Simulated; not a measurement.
Pb2ClO2 in space group I4/mmm (No. 139; Pb on 4e, O on 4d, Cl on 2b), PBE (plane waves, PAW), all energies at zero smearing, with the estimated change up to a 700 eV cutoff added, with one set of potentials and settings (totals compare only within such a set). Cell of 5 atoms (2 Pb, 2 O, 1 Cl): -26027.281 eV.

```
element                            reference phase  E (eV/atom)
-------  -----------------------------------------  -----------
Pb                      Fm-3m, 1 atoms in the cell  -11906.4191
O        C2/m, 4 atoms in the cell, spin-polarised    -565.0000
Cl                       Cmce, 4 atoms in the cell   -1079.4982
```

Formation energy per atom, worked out: (-26027.281 − 2×(-11906.4191) − 2×(-565.0000) − 1×(-1079.4982))/5 = -0.989 eV/atom (-95 kJ per mol of atoms), at 0 K, without zero-point energy or fitted corrections.

The workflow started from an entry of the Crystallography Open Database (COD). Its standing as an ambient phase is unchecked. The cell was relaxed with PBE under the symmetry of its start; its stability against distortions is not shown here. A crystal of weakly bound units computed without a dispersion correction: the cell and the soft elastic constants depend strongly on that. The references are the lowest solids computed at this level, not always the standard phases (solids in place of the gases). Scalar-relativistic: spin–orbit coupling is off unless named, which matters more the heavier the elements.

Potentials: the later of the program's two PAW sets.
